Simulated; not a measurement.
A starting guess for GeS2:

```yaml
crystal:
  lattice:
    - [0.00000, 2.83437, 2.83437]
    - [2.83437, 0.00000, 2.83437]
    - [2.83437, 2.83437, 0.00000]
  atoms:
    - { symbol: Ge, position: [0.00000, 0.00000, 0.00000] }
    - { symbol: S, position: [0.25000, 0.25000, 0.25000] }
    - { symbol: S, position: [0.75000, 0.75000, 0.75000] }
```

Task: What pressure does PBE in a plane-wave PAW code find here?

Result: 29.6 GPa.

Task: Cell and atoms are relaxed under the start's symmetry. What changes?

Result: The volume grows by 32.3 % and the energy changes by -357 meV/atom; space group Fm-3m. Structure at the end of this first relaxation, on a coarse k-mesh:
```yaml
crystal:
  lattice:
    - [0.00000, 3.11174, 3.11174]
    - [3.11174, 0.00000, 3.11174]
    - [3.11174, 3.11174, 0.00000]
  atoms:
    - { symbol: Ge, position: [0.00000, 0.00000, 0.00000] }
    - { symbol: S, position: [0.25000, 0.25000, 0.25000] }
    - { symbol: S, position: [0.75000, 0.75000, 0.75000] }
```

A made-up cell: these elements were put on the sites of a structure type; neither database checked (COD, Materials Project) lists it. COD files the formula under space group No. 14, 43, 82, 122, 217, so this cell is another polymorph or a model. Its standing as an ambient phase is unchecked. Symmetry was held in the PBE relaxation; whether a distortion lowers the energy is not shown.

Potentials: the later of the program's two PAW sets.
